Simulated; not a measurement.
A plane-wave DFT run (scalar-relativistic PAW potentials unless the input names others): input and command.

```yaml
crystal:
  lattice:
    - [5.7024042301, 0.0, 0.0]
    - [-2.851202115, 4.9384269259, 0.0]
    - [0.0, 0.0, 4.871509895]
  atoms:
    - { symbol: Zn, position: [0.3333333333, 0.6666666667, -0.0625100763] }
    - { symbol: Zn, position: [0.6666666667, 0.3333333333, 0.4374899237] }
    - { symbol: Cl, position: [0.3333333333, 0.6666666667, 0.4375100763] }
    - { symbol: Cl, position: [0.6666666667, 0.3333333333, 0.9375100763] }
basis:
  ecutwfc: "120 eV"
kpoints:
  mp_grid: { grid: [12, 12, 6] }
hamiltonian:
  xc: pbe
scf:
  occupations: { method: gaussian, width: 0.1 }
  max_iter: 80
output:
  forces: true
  eigenvalues: true
  stress: true
```

```bash
dft run input.yaml --threads 1 --pin off --max-ram 2560MiB --backend cpu --events-out ev --progress --plain --runs-dir out
```

Abridged log:
```
Basis set: ecut = 120 eV, 405 PW (Γ), exchange–correlation on 48×48×36 points (8 copies of the dense FFT grid, shifted against one another)
Bands: 23, of which v1, the nominal top of the filled ones, is band 19 counted from 1 (18 counted from 0)
Symmetry: 12 space group operations
k-points: 76 of 864 (time reversal used)
SCF iter   1: F=—  HF=-8693.456556 eV  |F-HF|=—  |Δ(HF+E_count)|=         —  Δρ=3.67e-1  dr2=9.68e1  ethr=1.77e-3  ⟨swp⟩=5.6  Hψ=7759  notcnv=0
SCF iter   2: F=—  HF=-8630.689759 eV  |F-HF|=—  |Δ(HF+E_count)|=    6.28e1  Δρ=8.24e-2  dr2=4.62e0  ethr=1.77e-3  ⟨swp⟩=4.0  Hψ=6839  notcnv=0  defer=38
SCF iter   3: F=—  HF=-8626.860039 eV  |F-HF|=—  |Δ(HF+E_count)|=    3.83e0  Δρ=1.83e-2  dr2=2.03e-1  ethr=1.77e-3  ⟨swp⟩=2.0  Hψ=4072  notcnv=0  defer=38
SCF iter   4: F=—  HF=-8626.972403 eV  |F-HF|=—  |Δ(HF+E_count)|=   1.12e-1  Δρ=4.69e-3  dr2=2.39e-2  ethr=5.34e-4  ⟨swp⟩=2.0  Hψ=4066  notcnv=0  defer=38
SCF iter   5: F=—  HF=-8626.976495 eV  |F-HF|=—  |Δ(HF+E_count)|=   4.09e-3  Δρ=1.35e-3  dr2=1.98e-3  ethr=6.30e-5  ⟨swp⟩=2.0  Hψ=2207  notcnv=0  defer=38
SCF iter   6: F=—  HF=-8626.975818 eV  |F-HF|=—  |Δ(HF+E_count)|=   6.77e-4  Δρ=2.41e-4  dr2=4.06e-5  ethr=5.20e-6  ⟨swp⟩=2.0  Hψ=3000  notcnv=0  defer=38
SCF iter   7: F=—  HF=-8626.965130 eV  |F-HF|=—  |Δ(HF+E_count)|=   1.07e-2  Δρ=7.13e-5  dr2=5.11e-6  ethr=1.07e-7  ⟨swp⟩=2.0  Hψ=3155  notcnv=0  defer=38
SCF iter   8: F=—  HF=-8626.965140 eV  |F-HF|=—  |Δ(HF+E_count)|=   9.79e-6  Δρ=2.13e-5  dr2=4.00e-7  ethr=1.34e-8  ⟨swp⟩=2.5  Hψ=2837  notcnv=0  defer=38
SCF iter   9: F=-8626.965143 eV  HF=-8626.965142 eV  |F-HF|=2.97e-7  |Δ(HF+E_count)|=   2.73e-6  Δρ=8.73e-6  dr2=5.70e-8  ethr=2.63e-10  ⟨swp⟩=7.9  Hψ=7575  notcnv=0
SCF 1 converged in 9 iterations: F = -8626.965143 eV  dr2 = 5.70e-8
SCF converged after 9 iterations
Free energy (F): -8626.965143 eV
Harris-Foulkes:  -8626.965142 eV  (|F-HF|=2.97e-7)
Internal energy: -8626.965143 eV  (E = F + TS)
E sigma→0 (E₀):  -8626.965143 eV
Fermi energy:    0.763902 eV
--- Forces (eV/Å), atoms counted from 1 ---
  atom   1  Zn     0.00000000     0.00000000     0.00944021
  atom   2  Zn     0.00000000     0.00000000     0.00944021
  atom   3  Cl     0.00000000     0.00000000     0.00651693
  atom   4  Cl     0.00000000     0.00000000     0.00651693
--- Stress (GPa, compression-positive) ---
       -1.376631       0.000000       0.000000
        0.000000      -1.376631       0.000000
        0.000000       0.000000      -7.154565
  P = ⅓ Tr σ = -3.3026 GPa (-33.026 kbar)
```

Question: What should be changed?

Answer: The fault is a cutoff far too low (basis.ecutwfc: 420 → "120 eV", the first being the value of the sound run). Setting it back cures it. The log, from which this was withheld above, says: «Warning: basis.ecutwfc = 120 eV is below the records' recommended 420 eV, and the density's cutoff is lower with it unless basis.ecutrho_ratio is high enough to keep the records' density cutoff: compare with a run at a higher cutoff» The run converged all the same, with an energy at zero smearing 42.8 eV/atom above the reference's, pressure -3.30 GPa, largest force 0.009 eV/Å, no gap on the mesh, so convergence alone doesn't show that an input is right. A reference run on usual settings, whose relaxation ended at this geometry, converged, and the end of its own relaxation has pressure 0.06 GPa, largest force 0.000 eV/Å, no gap on the mesh.

It took 5 s on 1 thread of Intel(R) Xeon(R) Platinum 8259CL CPU @ 2.50GHz (Skylake/Cascade Lake), on a shared host, peak memory 0.39 GiB.